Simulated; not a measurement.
SnS₂:
```xyz
6
Lattice="3.6313 0.0000 0.0000 -1.8156 3.1448 0.0000 0.0000 0.0000 11.4218" Properties=species:S:1:pos:R:3 pbc="T T T"
Sn     0.0000     2.0965     7.1399
Sn     1.8156     1.0483     1.4290
S      1.8156     1.0483     8.6057
S      0.0000     2.0965     2.8948
S      0.0000     0.0000    11.3812
S      0.0000     0.0000     5.6703
```

This is the LDA-relaxed structure.

Problem. All from LDA in a plane-wave PAW code, unless another level is named. Estimate the gap with spin–orbit coupling.

Solution. 0.83 eV.

Problem. And the formation energy from the elements (no fitted shifts)?

Solution. -0.43 eV/atom.

Problem. Next, the smallest direct gap on the standard path?

Solution. 1.24 eV.

Problem. What about the electron effective mass?

Solution. 0.21, 0.35, 0.66 mₑ (principal values).

Problem. What about the weight of the conduction-edge state by species (Voronoi cells)?

Solution. S 68 %, Sn 32 %.

Problem. What about the weight of the valence-edge state by species (Voronoi cells)?

Solution. S 93 %, Sn 7 %.

Space group P6_3mc. The workflow started from a Materials Project entry (that database holds measured and hypothetical structures alike); the Crystallography Open Database copy checked does not list it. It is not the phase usual at ambient conditions (space group No. 164). The LDA relaxation kept the symmetry of its start; whether a distortion lowers the energy is not shown. A crystal of weakly bound layers computed without a dispersion correction: the cell and the soft elastic constants depend strongly on that. The references are the lowest solids computed at this level, not always the standard phases. Spin–orbit coupling is left out wherever it is not named.

Potentials: the later of the program's two PAW sets.
